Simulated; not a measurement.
BaTiHO₂:
```
CELL_PARAMETERS angstrom
      3.99408     0.00000     0.00000
      0.00000     3.99408     0.00000
      0.00000     0.00000     3.91383
ATOMIC_POSITIONS crystal
  Ba 0.50000 0.50000 0.50000
  Ti 0.00000 0.00000 0.00000
  O  0.50000 0.00000 0.00000
  O  0.00000 0.50000 0.00000
  H  0.00000 0.00000 0.50000
```
Starting moments (μB, in the order of the atoms Ba Ti O O H): 0.0 0.6 0.0 0.0 0.0.

Relaxed with PBEsol. Special points in fractions of this cell's reciprocal vectors: Γ (0.000, 0.000, 0.000); X (0.000, 0.500, 0.000); M (0.500, 0.500, 0.000); Z (0.000, 0.000, 0.500); R (0.000, 0.500, 0.500); A (0.500, 0.500, 0.500).

### Question
List the band energies nearest the Fermi level at these points for PBEsol (plane waves, PAW).

### Answer
In eV from the Fermi level; about four levels below and three above (degenerate sets whole), none deeper than 8.9 eV; points with the same levels are listed once.

```
k                            below           above
---  -----------------------------  --------------
Γ ↑  -3.32 -3.32 -0.40 -0.36 -0.36  2.03 2.14 2.19
X ↑        -4.66 -4.60 -4.56 -0.17  1.16 1.42 1.45
M ↑        -5.70 -5.56 -5.56 -2.96  1.45 1.45 1.93
Z ↑        -2.67 -0.50 -0.50 -0.19  0.32 2.18 4.31
R ↑        -4.33 -3.64 -3.14 -1.27  0.19 1.15 1.48
A ↑        -4.99 -4.42 -4.42 -2.89  0.47 1.22 1.22
Γ ↓        -4.01 -3.34 -3.34 -0.04  0.26 0.26 2.05
X ↓        -4.83 -4.58 -4.57 -4.52  0.48 1.22 1.79
M ↓        -5.62 -5.48 -5.48 -2.98  2.04 2.04 2.28
Z ↓        -5.00 -3.49 -3.49 -2.68  0.11 0.11 0.19
R ↓        -4.29 -3.65 -3.13 -0.77  0.48 1.65 1.83
A ↓        -4.94 -4.34 -4.34 -2.92  0.78 1.76 1.76
```

Space group P4/mmm. The start of the workflow was typed in or built on a structure type; neither database checked (COD, Materials Project) lists it. Whether it is the stable phase at ambient conditions was not checked. Symmetry was held in the PBEsol relaxation; whether a distortion lowers the energy is not shown. The final state is ferromagnetic, chosen from 4 collinear starts compared on coarse meshes (ties went to the first, and starts can fall back to one state), not a proven ground state. No Hubbard U is applied. The compound may be a true metal, but semilocal functionals without U, or a wrong spin order, can also close a gap. Scalar-relativistic: spin–orbit coupling is off unless named, which matters more the heavier the elements.

Potentials: the earlier of the program's two PAW sets. The files were generated under PBE; for other functionals the program regenerates the frozen cores, and for LDA and PBEsol the local potential too.
